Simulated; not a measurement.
GdNi2:
```
GdNi2
1.0
    0.00000     3.57307     3.57307
    3.57307     0.00000     3.57307
    3.57307     3.57307     0.00000
Gd Ni
2 4
Cartesian
  3.57307   3.57307   3.57307
  5.35961   5.35961   5.35961
  0.89327   0.89327   0.89327
  0.89327   2.67981   2.67981
  2.67981   2.67981   0.89327
  2.67981   0.89327   2.67981
```
The run started spin-polarised and ended ferrimagnetic.

Relaxed with r²SCAN. Special points in fractions of this cell's reciprocal vectors: Γ (0.000, 0.000, 0.000); X (0.500, 0.000, 0.500); U (0.625, 0.250, 0.625); K (0.375, 0.375, 0.750); L (0.500, 0.500, 0.500); W (0.500, 0.250, 0.750).

Q: List the band energies nearest the Fermi level at these points for plane-wave PAW r²SCAN.

A: In eV from the Fermi level; about four levels below and three above (degenerate sets whole), none deeper than 8.9 eV; points with the same levels are listed once.

```csv
k,below,above
Γ ↑,-1.05 -1.05 -0.41 -0.41 -0.41,0.10 0.10 0.10
X ↑,-0.91 -0.91 -0.16 -0.16,1.23 1.23 2.03 2.03
U ↑,-1.14 -1.14 -0.84 -0.63 -0.29,0.29 0.88 1.65
L ↑,-1.06 -1.06 -0.84 -0.84,0.10 0.38 0.38
W ↑,-0.68 -0.68 -0.10 -0.10,1.25 1.25 1.67 1.67
Γ ↓,-0.93 -0.93 -0.31 -0.31 -0.31,0.36 0.36 0.36
X ↓,-1.18 -1.18 -1.17 -1.17,0.25 0.25 1.18 1.18
U ↓,-1.37 -1.13 -0.93 -0.26,0.74 0.99 1.56
L ↓,-1.30 -1.30 -1.10 -1.10 -0.31,0.49 0.70 0.70
W ↓,-1.40 -1.40 -1.00 -1.00,0.04 0.04 1.37 1.37
```

Space group Fd-3m (cubic Laves (MgCu2 type)). The workflow started from a Materials Project entry (that database holds measured and hypothetical structures alike); the Crystallography Open Database copy checked does not list it. Its standing as an ambient phase is unchecked. The cell was relaxed with r²SCAN under the symmetry of its start; whether a distortion lowers the energy is not shown. Spin order of the final state: ferrimagnetic (Gd moments parallel to each other, small Ni moments opposite), chosen from 2 collinear starts compared on coarse meshes (ties went to the first, and starts can fall back to one state), not a proven ground state. The 4f shell is in the valence, and the state reached may lie above the lowest one. Other orbital occupations within this spin state were not tried. No Hubbard U is applied. Spin–orbit coupling is left out wherever it is not named.

Potentials: the later of the program's two PAW sets.
